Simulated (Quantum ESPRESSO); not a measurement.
# Strain and stress in Si4PGe2Ga

These are calculations, not measurements. They come from pw.x of Quantum ESPRESSO 7.5, a plane-wave density functional program, with PseudoDojo standard norm-conserving files (v0.5 for PBE, v0.4.1 for LDA and PBEsol). The cells are made up: elements, strain and atom displacements were drawn at random, and nothing was relaxed. There is no spin polarisation, spin-orbit coupling or dispersion term.

The cell has 8 sites of a zincblende or diamond lattice. Sites 1 to 4 hold Si P Ge Si; sites 5 to 8 hold Ga Si Si Ge. Cell vectors in Å: (5.522, -0.041, 0.029); (-0.041, 5.601, 0.069); (0.029, 0.069, 5.598). Settings: PBE, cutoff 1088 eV, 6 x 6 x 6 k mesh shifted by half a step, Fermi-Dirac smearing of 0.1 eV.

Each run adds a shear xy (given as the tensor component) to one cell, with the atoms carried along; the vectors above are those of run 4. Stress is positive in tension and P is minus a third of its trace. E is the free energy for each atom above the lowest run shown.

```
run  strain (%)  s_xx (GPa)  s_yy (GPa)  s_zz (GPa)  s_xy (GPa)  P (GPa)  E (meV/atom)
  1       -2.50       -1.01       -0.35        0.25       -4.71     0.37         18.07
  2       -2.07       -0.92       -0.23        0.30       -3.99     0.28         12.99
  3       -1.31       -0.81       -0.07        0.36       -2.73     0.17          6.07
  4        0.10       -0.74        0.08        0.38       -0.39     0.10          0.11
  5        0.42       -0.75        0.09        0.36        0.14     0.10          0.00
  7        2.14       -0.97       -0.05        0.18        3.02     0.28          7.37
  6        1.32           ?           ?           ?           ?        ?             ?
```

A rerun of one of these cells at 1377 eV and k mesh 8 x 8 x 8 moved values by no more than 0.003 eV in the cell's energy, 0.02 GPa in stress and 0.003 eV/Å in force.

## Worked fit

A parabola through the six runs shown gives s_xy = -0.56 + 1.67 e + 0.002 e² GPa, with e in per cent and a scatter of 0.01 GPa. The slope is a stiffness of 167 ± 1 GPa for each unit of this strain at e = 0, twice a shear constant under the stress shown, since the tensor component is half the shear angle. The atoms are clamped, and relaxing them would in general lower it. The error is the larger of the fit's own and the change that a cubic makes, rounded up.

## Withheld run

Question: what s_xy should run 6 give?

The fit gives 1.65 GPa. The calculation gave 1.65 GPa.

```
run,strain (%),s_xx (GPa),s_yy (GPa),s_zz (GPa),s_xy (GPa),P (GPa),E (meV/atom)
6,1.32,-0.83,0.05,0.29,1.65,0.16,2.20
```